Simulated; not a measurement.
Mg₂BeN₂:
Space group I4/mmm (No. 139); a = 3.1152 Å, b = 3.1152 Å, c = 10.9690 Å, α = 90.00°, β = 90.00°, γ = 90.00°

```
atom  site  symmetry       x       y       z
----  ----  --------  ------  ------  ------
Mg      4e       4mm  0.0000  0.0000  0.3354
Be      2a     4/mmm  0.0000  0.0000  0.0000
N       4e       4mm  0.0000  0.0000  0.1390
```
(The calculation used a cell of 5 atoms; values per cell refer to that cell.)

Relaxed with r²SCAN.

Tabulate the valence density and the electron localisation function along the shortest Mg–Be contact (2.85 Å), the unnamed program at the r²SCAN level (PAW).



| distance from Mg (Å) | density (e/Å³) | ELF |
|---|---|---|
| 0.28 | 17.43 | 0.21 |
| 0.43 | 8.06 | 0.34 |
| 0.57 | 2.34 | 0.33 |
| 0.71 | 0.44 | 0.15 |
| 0.85 | 0.18 | 0.04 |
| 1.00 | 0.14 | 0.06 |
| 1.14 | 0.15 | 0.24 |
| 1.28 | 0.18 | 0.49 |
| 1.42 | 0.21 | 0.61 |
| 1.57 | 0.24 | 0.67 |
| 1.71 | 0.28 | 0.70 |
| 1.85 | 0.31 | 0.71 |
| 1.99 | 0.33 | 0.69 |
| 2.14 | 0.33 | 0.58 |
| 2.28 | 0.31 | 0.34 |
| 2.42 | 0.24 | 0.09 |
| 2.56 | 0.17 | 0.00 |

The density is the valence pseudo-density with augmentation charge, so density and ELF within about 1 Å of a nucleus are not all-electron values.

The start of the workflow was typed in or built on a structure type; neither database checked (COD, Materials Project) lists it. Its standing as an ambient phase is unchecked. The cell was relaxed with r²SCAN under the symmetry of its start; whether a distortion lowers the energy is not shown.

Potentials: the earlier of the program's two PAW sets. The files were generated under PBE; for other functionals the program regenerates the frozen cores, and for LDA and PBEsol the local potential too.
